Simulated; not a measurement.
Cs₂PtC₂:
Space group P-3m1 (No. 164); a = b = 5.6867 Å, c = 5.2195 Å, α = β = 90.00°, γ = 120.00°

```
atom  site  symmetry       x       y       z
----  ----  --------  ------  ------  ------
Cs      2d       3m.  0.3333  0.6667  0.2751
Pt      1a      -3m.  0.0000  0.0000  0.0000
C       2c       3m.  0.0000  0.0000  0.3788
```

Relaxed at zero pressure with the unnamed program at the r²SCAN level (PAW).

The volume is raised by 3 % and shape and atoms relax at that volume. What pressure results, and how do the axes share the change?

-0.7 GPa; a 1.4 %, b 1.4 %, c 0.2 %; the energy rises by 2 meV/atom.

The gap sampled on the k-mesh is 1.37 eV before. And after?

1.36 eV.

Give the new structure.


Space group P-3m1 (No. 164); a = 5.7659 Å, b = 5.7659 Å, c = 5.2294 Å, α = 90.00°, β = 90.00°, γ = 120.00°

```json
[
 {"atom": "Cs", "site": "2d", "symmetry": "3m.", "x": "0.3333", "y": "0.6667", "z": "0.2740"},
 {"atom": "Pt", "site": "1a", "symmetry": "-3m.", "x": "0.0000", "y": "0.0000", "z": "0.0000"},
 {"atom": "C", "site": "2c", "symmetry": "3m.", "x": "0.0000", "y": "0.0000", "z": "0.3788"}
]
```

The phase is kept; no other phase was compared at this pressure.

The workflow started from a Materials Project entry (that database holds measured and hypothetical structures alike); the Crystallography Open Database files this formula in space group No. 164, but the cells were not matched. Its standing as an ambient phase is unchecked. The cell was relaxed with r²SCAN under the symmetry of its start; its stability against distortions is not shown here. No spin polarisation was allowed. Spin–orbit coupling is left out wherever it is not named.

Potentials: the later of the program's two PAW sets.
